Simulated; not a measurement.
Y2NTe2:
```xyz
5
Lattice="3.6784 0.0000 0.0000 -1.8392 3.1856 0.0000 0.0000 0.0000 40.0000" Properties=species:S:1:pos:R:3 pbc="T T F"
Te     0.0000     2.1238    16.4783
Y      1.8392     1.0619    18.6664
N      0.0000     0.0000    20.0000
Y      0.0000     2.1238    21.3336
Te     1.8392     1.0619    23.5217
```
The layer is periodic in x and y and isolated along z.

Relaxed with r²SCAN+D4.

All from r²SCAN+D4 (plane waves, PAW), unless another level is named. Give the electronic character.

metallic.

Predict the work function.

5.20 eV.

Space group P-3m1 (M2XT2 MXene (fcc sites)-type). The layer was typed in or built on a layer type; whether it exists free-standing was not checked. The r²SCAN+D4 relaxation kept the symmetry of its start; its stability against distortions is not shown here. The workflow began spin-polarised and lost its moments. Scalar-relativistic: spin–orbit coupling is off unless named, which matters more the heavier the elements.

Potentials: the later of the program's two PAW sets.
